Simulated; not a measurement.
FeS2:
Space group Pnnm (No. 58); a = 4.367 Å, b = 5.333 Å, c = 3.344 Å, α = β = γ = 90.00°

```csv
atom,site,symmetry,x,y,z
Fe,2a,..2/m,0.0000,0.0000,0.0000
S,4g,..m,0.2072,0.3744,0.0000
```

Relaxed with the unnamed program at the PBEsol level (PAW). Indices refer to the conventional cell of Pnnm, a = 4.3674 Å, b = 5.3332 Å, c = 3.3444 Å, α = β = γ = 90.00°.

Problem. Simulate the powder diffraction pattern (Cu Kα, λ = 1.54184 Å; lines above 1 %) up to 2θ = 90°.

Solution. Simulated powder pattern, Cu Kα, λ = 1.54184 Å (kinematic, ideal powder, no thermal factors, no anomalous dispersion; the 30 strongest lines at most, above 1 %, up to 2θ = 90°):

```tsv
2θ (°)	d (Å)	I/Imax (%)	hkl
26.38	3.379	71	(110)
31.58	2.833	3.0	(011)
33.61	2.667	30	(020)
33.76	2.655	100	(101)
37.85	2.377	49	(111)
39.60	2.276	42	(120)
44.85	2.021	4.0	(210)
48.37	1.882	40	(121)
52.94	1.730	83	(211)
54.30	1.689	14	(220)
54.91	1.672	29	(002)
55.84	1.647	18	(130)
58.83	1.570	34	(031)
61.49	1.508	5.8	(221)
61.91	1.499	11	(112)
62.92	1.477	9.3	(131)
65.94	1.417	7.2	(022)
66.59	1.404	17	(310)
68.00	1.379	1.0	(230)
69.79	1.348	14	(122)
73.08	1.295	3.2	(311)
73.51	1.288	1.7	(212)
74.22	1.278	3.0	(320)
80.46	1.194	7.9	(321)
80.63	1.192	3.7	(141)
80.88	1.188	7.8	(222)
82.16	1.173	11	(132)
85.29	1.138	13	(240)
89.83	1.092	3.6	(400)
```

The cell was relaxed with PBEsol under the symmetry of its start. The workflow began spin-polarised and lost its moments.

Potentials: the later of the program's two PAW sets.
